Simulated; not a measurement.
From the elastic tensor of TaRu3 to moduli and sound speeds

All numbers below come from an electronic-structure code, DFT PBEsol, scalar-relativistic, plane waves, PAW. Settings: 420 eV plane-wave cutoff, Γ-centred 12×12×12 mesh, Fermi-Dirac smearing of 0.15 eV. No spin polarisation.

The structure is cubic, space group Pm-3m (No. 221). Conventional cell: a = 3.857 Å, b = 3.857 Å, c = 3.857 Å, α = 90.00°, β = 90.00°, γ = 90.00°. Ta (site symmetry m-3m) has 12 Ru at 2.73 Å as nearest neighbours. Ru (site symmetry 4/mmm) has 4 Ta at 2.73 Å and 8 Ru at 2.73 Å as nearest neighbours.

In a metal, frequencies and elastic constants depend on the k mesh and the smearing, soft modes and shear constants most. Spin–orbit coupling is left out, which can shift energies with elements as heavy as these.

Relaxed-ion constants (GPa, on the Cartesian axes of the calculation):
```
424.3 240.0 240.0   0.0   0.0   0.0
240.0 424.3 240.0   0.0   0.0   0.0
240.0 240.0 424.3   0.0   0.0   0.0
  0.0   0.0   0.0 188.1   0.0   0.0
  0.0   0.0   0.0   0.0 188.1   0.0
  0.0   0.0   0.0   0.0   0.0 188.1
```

Density 14.011 g/cm³; 4 atoms in 57.38 Å³.

The values that follow are for a polycrystal of randomly turned grains, by Hill's mean where one number stands.

```json
{
 "Bulk modulus, Voigt / Reuss / Hill": "301.4 / 301.4 / 301.4 GPa",
 "Shear modulus, Voigt / Reuss / Hill": "149.7 / 132.8 / 141.2 GPa",
 "Young's modulus": "366 GPa",
 "Poisson ratio": "0.297",
 "Pugh ratio B/G": "2.13 (over 1.75, the rule of thumb for ductile)",
 "Universal anisotropy index": "0.64",
 "Longitudinal and transverse sound speeds": "5912 and 3175 m/s",
 "Debye temperature from the mean sound speed": "434 K"
}
```

Whether TaRu3 exists in this form wasn't checked.

A run of the PBEsol elastic-constant calculation behind this (4 atoms in its input) took 2 min (wall time) on one thread of Arm Neoverse V1, with a peak memory of 0.74 GiB. Launch command: `dft run input.yaml --threads 1 --pin off --max-ram 3072MiB --backend cpu --events-out ev --progress --plain --runs-dir out`. The host was shared, and the program was a development build.
